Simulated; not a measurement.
# CoSi: Sn on the Si sites

Method: DFT PBEsol, scalar-relativistic, plane waves, PAW. Settings: 420 eV cutoff, 8×8×8 k-mesh, Gaussian smearing of 0.10 eV, no spin polarisation.

The relaxed crystal:

```
Co Si
1.0
    -4.38583    4.38583    0.00000
     0.00000    4.38583   -4.38583
    -4.38583    0.00000   -4.38583
Co Si
8 8
Direct
  0.57282 0.57282 0.28153
  0.07282 0.07282 0.78153
  0.07282 0.78153 0.57282
  0.57282 0.28153 0.07282
  0.78153 0.57282 0.57282
  0.28153 0.07282 0.07282
  0.57282 0.07282 0.57282
  0.07282 0.57282 0.07282
  0.92166 0.92166 0.23501
  0.42166 0.42166 0.73501
  0.42166 0.73501 0.92166
  0.92166 0.23501 0.42166
  0.73501 0.92166 0.92166
  0.23501 0.42166 0.42166
  0.92166 0.42166 0.92166
  0.42166 0.92166 0.42166
```

Sn takes some of the 8 Si sites (atoms counted from 1 in the order above); cell and atoms are relaxed within the symmetry of each ordered start. The mixing energy is per mixed site over the two end members in this structure and cell, which needn't be the stable phases, so a gain doesn't show that the mixture is stable. These are small ordered cells, not random alloys.

Task: Give the relaxed cell with Sn on sites 9 10 13 14.

Result:
```xyz
16
Lattice="-4.6864 4.8127 0.0791 0.0000 4.7336 -4.5319 -4.6864 -0.0791 -4.6110" Properties=species:S:1:pos:R:3 pbc="T T T"
Co   -4.0714    5.5091   -3.8158
Co   -4.0714    0.6964   -3.8949
Co   -2.9845    4.2150   -6.2615
Co   -2.9845    4.2942   -1.6504
Co   -6.4146    6.3644   -5.2085
Co   -1.7282    1.6308   -0.6766
Co   -5.3277    2.8458   -2.8420
Co   -0.6414    2.8458   -2.8420
Sn   -5.3950    8.7693   -5.2226
Sn   -5.3950    3.9566   -5.3017
Si   -6.2946    5.5229   -7.5689
Si   -6.2946    5.6020   -2.9579
Sn   -7.7382    7.8378   -8.3337
Sn   -3.0519    3.1042   -3.8017
Si   -8.6378    6.2715   -6.0664
Si   -3.9514    6.2715   -6.0664
```
Mixing energy 247.6 meV/site, space group P2_1 (4).

Cost: 3 runs of about 28 core-minutes in all, on AMD EPYC 9R45 (Zen 5) (shared hosts).